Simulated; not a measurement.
The cell whose phonons are given is a generated cell of SiRu: the first start was made by placing the elements on the sites of a structure type, and the end was not matched to a known phase here, so it may be hypothetical.

Phonons of a relaxed structure of SiRu by density-functional perturbation theory (low response-accuracy setting, no LO–TO term) at Γ and zone-boundary points with q components 0 or ½ of the primitive reciprocal vectors. Calculation: r2SCAN (plane waves to 500 eV, PAW, scalar-relativistic). Γ-centred k-mesh 14×14×14, Fermi–Dirac smearing 0.05 eV. The values are rounded to 5 cm⁻¹; in metals and narrow-gap cells they move by 10 % and more with mesh and smearing.

```
CELL_PARAMETERS angstrom
      3.35140     0.00000     0.00000
     -1.67570     2.90239     0.00000
      0.00000     0.00000     2.89782
ATOMIC_POSITIONS crystal
  Ru 0.00000 0.00000 0.00000
  Si 0.33333 0.66667 0.50000
```

Space group P-6m2 (No. 187), AFLOW prototype AB_hP2_187_d_a (B_h, as in WC).

Problem. Is this structure dynamically stable at those wavevectors?

Solution. No instability shows at these points (nothing beyond 15i cm⁻¹, the threshold used here). Other wavevectors were not sampled, so this does not prove stability.

Problem. Give the phonon wavenumbers.

Solution. 
| q | wavenumbers (cm⁻¹; i marks imaginary) |
|---|---|
| Γ | 0 (×3), 325, 395 (×2) |
| M (½, 0, 0) | 65, 150, 220, 320, 365, 435 |
| A (0, 0, ½) | 185 (×2), 295, 320 (×2), 340 |
| L (½, 0, ½) | 105, 190, 240, 355, 365, 375 |

No spin polarisation in the result.
